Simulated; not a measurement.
VN, a known structure type with other elements, at an estimated volume

```
V N
1.0
     0.00000    2.11497    2.11497
     2.11497    0.00000    2.11497
     2.11497    2.11497    0.00000
V N
1 1
Direct
  0.00000 0.00000 0.00000
  0.50000 0.50000 0.50000
```

Level: PBE, collinear spin; 420 eV; 10×10×10 Γ-centred mesh; gaussian occupations (width 0.0926 eV); the program, fixed geometry.

The state carries no moments; the state need not be the lowest.

Q: What happens at the Fermi level?

A: It is a metal, with about 1.8 states/eV a cell as the mean within 0.25 eV of the Fermi level, mostly V d (90 %).

Q: What is the formation energy?

A: -0.91 eV an atom against the elements' usual phases (free molecules for gases, crystals otherwise, with no correction for O₂ or N₂), so it is bound against them; other compounds may still compete. Relaxing would lower it.

Q: What do density and ELF say about some of the short contacts?

A: V–N at 2.12 Å: least valence density 0.51 e/Å³ and ELF 0.20 there. Both are smooth PAW fields, read partly inside the augmentation spheres.

Q: Is the cell too large or too small?

A: The pressure is -21.6 GPa (compression positive), so with the atoms held at these fractions the cell would first shrink.

Q: How is the charge shared?

A: Bader charges in e: V +1.62, N -1.62. In the mean V gives up most and N takes most.

Origin: a known structure type with other elements, at an estimated volume, so it need not be a known compound. Caveats: atoms or cell far from equilibrium.

Cost: the run behind this (2 atoms in its input) took 15 s of wall time on one thread (processor not recorded). The program was a development build.
